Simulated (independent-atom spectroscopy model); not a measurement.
Model calculation of the refractive index n = 1 − δ + i β from Henke atomic scattering factors, independent atoms; the tables cover 30 eV to 30 keV.

The intended calculation: NaYbGeO₄, density 5.379 g/cm³, photon energy 17479.3 eV.

Question: This was typed. What does the program do?

```yaml
formula: NaYbGeO4
density: 5.379   # g/cm3
photon_energy: 12   # eV
```

Answer: It refuses the input: photon energy outside the tables. The typed 12 eV is below 30 eV. The sound input gives δ = 3.188e-06 and β = 1.690e-07.
